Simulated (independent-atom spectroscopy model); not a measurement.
# X-ray reflectivity of W / SrTiO₃

Calculated: specular X-ray reflectivity by Parratt recursion with Névot-Croce roughness and Henke factors; no beam divergence or background; θ is the grazing angle of incidence, not 2θ. Photon energy 6930.3 eV; layers from the top.

```
 layer  density (g/cm³)  thickness (nm)  roughness of its top (nm)
     W            16.92            2.53                       0.84
SrTiO₃             5.12       substrate                       0.24
```

```tsv
θ (°)	log₁₀ R
0.1	-0.02
0.15	-0.03
0.2	-0.04
0.25	-0.06
0.3	-0.08
0.35	-0.13
0.4	-0.37
0.45	-0.53
0.5	-0.67
0.55	-0.79
0.6	-0.90
0.65	-1.01
0.7	-1.11
0.75	-1.22
0.8	-1.32
0.85	-1.42
0.9	-1.52
0.95	-1.63
1	-1.73
1.05	-1.84
1.1	-1.95
1.15	-2.06
1.2	-2.17
1.25	-2.29
1.3	-2.41
1.35	-2.53
1.4	-2.65
1.45	-2.78
1.5	-2.91
1.55	-3.04
1.6	-3.17
1.65	-3.31
1.7	-3.43
1.75	-3.56
1.8	-3.68
1.85	-3.78
1.9	-3.87
1.95	-3.94
2	-4.00
2.05	-4.05
2.1	-4.08
2.15	-4.11
2.2	-4.14
2.25	-4.16
2.3	-4.18
2.35	-4.21
2.4	-4.23
2.45	-4.26
2.5	-4.29
2.55	-4.32
2.6	-4.36
2.65	-4.39
2.7	-4.43
2.75	-4.47
2.8	-4.51
2.85	-4.55
2.9	-4.59
2.95	-4.64
3	-4.68
3.05	-4.72
```

The reflectivity stays below one half from 0.4° on. Away from its ends the grid shows no minima deeper than 0.02 in log₁₀ R, and log₁₀ R is -4.7 at 3.05°.
